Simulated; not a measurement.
# CmPO₄ in the zircon structure

The computed numbers are results of PBE+U (U_eff = 4 eV on Cm 5f), scalar-relativistic (collinear spin) in a plane-wave PAW code at 420 eV, 4×4×4 k-mesh, Gaussian smearing of 0.05 eV. The datasets are the program's generated set soft_2.

```
P Cm O
1.0
    -3.58109    3.58109    3.12378
     3.58109   -3.58109    3.12378
     3.58109    3.58109   -3.12378
P Cm O
2 2 8
Direct
  0.50000 0.50000 0.00000
  0.25000 0.75000 0.50000
  0.75000 0.25000 0.50000
  0.00000 0.00000 0.00000
  0.17463 0.34566 0.82897
  0.57537 0.90434 0.67103
  0.23332 0.90434 0.32897
  0.51668 0.34566 0.17103
  0.65434 0.82537 0.17103
  0.09566 0.76668 0.67103
  0.09566 0.42463 0.32897
  0.65434 0.48332 0.82897
```

The structure was built from a prototype; whether the compound forms in it isn't claimed.

Starting moments: Cm 7.2 μB on each such atom, all parallel.

The open shells were started in several ways at this geometry:
- carried from the relaxation
- from atoms, symmetry kept, no search for lower states
- from atoms, default search
- typed occupation matrices (real harmonics drawn at random), symmetry off
- from atoms, wider search

Problem. Do they end in different states?

Solution. No. All 5 end within 0.5 meV/atom, with a gap of 5.09 eV, spin moments Cm 6.51 μB and occupations Cm3 up: 1.00 1.00 1.00 1.00 1.00 1.00 1.00; Cm3 down: 0.01 0.01 0.01 0.01 0.02 0.02 0.02; Cm4 up: 1.00 1.00 1.00 1.00 1.00 1.00 1.00; Cm4 down: 0.01 0.01 0.01 0.01 0.02 0.02 0.02.

Spin–orbit coupling, which matters for such heavy elements, is left out. Site moments are of spin, integrated over atomic spheres.

Run times: 6 of the runs behind this (inputs of 12 atoms) took 7.7 to 28 s of wall time each (median 15 s), on 8 threads (processor not recorded). Among them: PBE+U single point (4 runs), 7.7 to 28 s each; PBE+U fixed-volume relaxation, 22 s. This isn't a like-for-like benchmark. The program was a development build.
